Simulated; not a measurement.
A starting guess for Al2Au:

```yaml
crystal:
  lattice:
    - [-1.67144, 1.67144, 4.09091]
    - [1.67144, -1.67144, 4.09091]
    - [1.67144, 1.67144, -4.09091]
  atoms:
    - { symbol: Au, position: [0.00000, 0.00000, 0.00000] }
    - { symbol: Al, position: [0.33530, 0.33530, 0.00000] }
    - { symbol: Al, position: [0.66470, 0.66470, 0.00000] }
```

What pressure and largest force component does DFT-PBE with PAW potentials find here?

14.2 GPa and 0.05 eV/Å.

Cell and atoms are relaxed under the start's symmetry. What changes?

The volume grows by 13.6 % and the energy changes by -149 meV/atom; space group I4/mmm. Structure at the end of this first relaxation, on a 14×14×14 k-mesh:
```yaml
crystal:
  lattice:
    - [-1.83469, 1.83469, 3.85718]
    - [1.83469, -1.83469, 3.85718]
    - [1.83469, 1.83469, -3.85718]
  atoms:
    - { symbol: Au, position: [0.00000, 0.00000, 0.00000] }
    - { symbol: Al, position: [0.33552, 0.33552, 0.00000] }
    - { symbol: Al, position: [0.66448, 0.66448, 0.00000] }
```

The cell is a constructed one: a structure type filled with these elements; neither database checked (COD, Materials Project) lists it. COD files the formula under space group No. 225, so this cell is another polymorph or a model. Its standing as an ambient phase is unchecked. The cell was relaxed with PBE under the symmetry of its start; its stability against distortions is not shown here. Spin–orbit coupling is left out wherever it is not named.

Potentials: the earlier of the program's two PAW sets.
